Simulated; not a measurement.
AlN in space group Pm-3n (No. 223; Al on 6d, N on 6c) at seven volumes, plane-wave PAW r²SCAN, scaled uniformly. One row is withheld.

```
V (Å³/atom)  P (GPa)  gap on the k-mesh (eV)
-----------  -------  ----------------------
11.472         19.22                    3.19
11.850         11.87                    3.14
12.228          5.51                    3.07
12.607          0.01                    3.01
12.985         -4.75                    2.94
13.363         -8.87                    2.87
13.741             ?                       ?
```

Problem. Fit the shown pressures and predict the withheld one.

Solution. P = (3/2)B₀(x^(7/2) − x^(5/2))[1 + (3/4)(B′ − 4)(x − 1)] with x = (V₀/V)^(2/3). Least squares on the six rows gives V₀ = 12.608 Å³/atom, B₀ = 170 GPa, B′ = 3.80. At V = 13.741, x = 0.9442 and P = -12.42 GPa. The run itself gave -12.43 GPa.

Problem. Do the same for the gap.

Solution. A parabola in y = ln(V/V₀) gives E_g = 3.01 + (-2.2)y + (-3)y² eV; at y = 0.0861 that is 2.80 eV. The run gave 2.79 eV.

The start of the workflow was typed in or built on a structure type; neither database checked (COD, Materials Project) lists it. It is not the phase usual at ambient conditions (wurtzite, space group No. 186). The r²SCAN relaxation kept the symmetry of its start; whether a distortion lowers the energy is not shown.

Potentials: the earlier of the program's two PAW sets. The files were generated under PBE; for other functionals the program regenerates the frozen cores, and for LDA and PBEsol the local potential too.
